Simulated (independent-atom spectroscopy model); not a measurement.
# Neutron scattering length density of Ce₂InAu₂

Material: Ce₂InAu₂, density 10.253 g/cm³ (from a DFT-relaxed cell). Calculated from tabulated bound coherent scattering lengths (real part) and cross sections, with absorption scaled as 1/v; nuclear scattering only. The compound holds a resonant absorber, so the scattering length and the 1/v rule are uncertain.

Wavelength 2.5 Å.

* Scattering length density: 2.31 × 10⁻⁶ Å⁻²
* Critical q: 0.0108 Å⁻¹
* Absorption coefficient: 4.27 cm⁻¹
* Incoherent coefficient: 0.0109 cm⁻¹
* N × coherent cross section (no crystal structure): 0.177 cm⁻¹
* 1/e length, absorption and incoherent: 2.34 mm
* X-ray scattering length density at Cu Kα (rₑNΣf₁, Henke): 68.6 × 10⁻⁶ Å⁻²
